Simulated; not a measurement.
TaSi2:
Space group P6₄22 (No. 181); a = 4.7315 Å, b = 4.7315 Å, c = 6.5183 Å, α = 90.00°, β = 90.00°, γ = 120.00°

```json
[
 {"atom": "Ta", "site": "3c", "symmetry": "222", "x": "0.5000", "y": "0.0000", "z": "0.0000"},
 {"atom": "Si", "site": "6i", "symmetry": "..2", "x": "0.1594", "y": "0.3188", "z": "0.0000"}
]
```

Relaxed with LDA.

Decompose the optical modes at the zone centre into irreducible representations, and say which are infrared and Raman allowed.

Point group 622: Γ_opt = A1 + 2A2 + 3B1 + 2B2 + 4E1 + 4E2. Infrared: A2, E1. Raman: A1, E1, E2.

Assign frequencies (DFPT, DFT-LDA with PAW potentials).

B2 109, E1 150, E2 155, B1 169, E1 231, A2 236, B2 254, E1 267, B1 302, E2 302, E2 348, E1 366, A1 369, B1 378, A2 379, E2 413 cm⁻¹.

Subscripts of B labels follow the axes of the standard setting.

Space group P6_422. The workflow started from an entry of the Crystallography Open Database (COD), which files this formula under 2 space groups. Whether it is the stable phase at ambient conditions was not checked. The cell was relaxed with LDA under the symmetry of its start; whether a distortion lowers the energy is not shown. No spin polarisation was allowed. As this level gives no gap, phonon frequencies hold no LO–TO term and depend on the k-mesh and smearing (Fermi–Dirac, 0.1 eV here). Scalar-relativistic: spin–orbit coupling is off unless named, which matters more the heavier the elements.

Potentials: the later of the program's two PAW sets.
